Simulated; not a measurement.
K₂H₆PbO₆:
```xyz
15
Lattice="3.3018 1.9063 3.9771 -3.3018 1.9063 3.9771 0.0000 -3.8126 3.9771" Properties=species:S:1:pos:R:3 pbc="T T T"
K      0.0000     0.0000     8.4145
K      0.0000     0.0000     3.5168
H     -1.3889    -1.3380     6.1836
H      1.3889     1.3380     5.7477
H      1.8532    -0.5338     6.1836
H     -1.8532     0.5338     5.7477
H     -0.4643     1.8719     6.1836
H      0.4643    -1.8719     5.7477
Pb     0.0000     0.0000     0.0000
O     -1.9874    -0.7084     6.7196
O      1.9874     0.7084     5.2117
O      1.6071    -1.3669     6.7196
O     -1.6071     1.3669     5.2117
O      0.3802     2.0753     6.7196
O     -0.3802    -2.0753     5.2117
```

Relaxed with LDA. Special points in fractions of this cell's reciprocal vectors: Γ (0.000, 0.000, 0.000); T (0.500, 0.500, 0.500); H2 (0.680, 0.320, 0.500); H0 (0.500, -0.320, 0.320); L (0.500, 0.000, 0.000); S0 (0.410, -0.410, 0.000); S2 (0.590, 0.000, 0.410); F (0.500, 0.000, 0.500).

List the band energies nearest the valence-band maximum at these points for the unnamed program at the LDA level (PAW).

In eV from the valence-band maximum; about four levels below and three above (degenerate sets whole), none deeper than 8.9 eV; points with the same levels are listed once.

```csv
k,below,above
Γ,-0.36 -0.36 -0.04 -0.04,2.24 6.59 7.40 7.40
T,-0.57 -0.57 -0.46 -0.46,4.29 7.13 8.06
H2,-0.55 -0.51 -0.43 -0.33,4.07 7.63 7.93
L,-0.42 -0.40 -0.32 0.00,3.36 6.33 7.75
S0,-0.52 -0.44 -0.37 -0.10,3.81 7.38 7.64
F,-0.55 -0.45 -0.38 -0.09,3.87 7.53 7.80
```

Space group R-3. The first step of the workflow began from a Materials Project structure, measured or hypothetical; the Crystallography Open Database copy checked does not list it. Whether it is the stable phase at ambient conditions was not checked. The LDA relaxation kept the symmetry of its start; phonons interpolated from a 2×2×2 q-mesh have a very small share of modes at or below zero, so a weak instability is not ruled out. Spin–orbit coupling is left out wherever it is not named.

Potentials: the later of the program's two PAW sets.
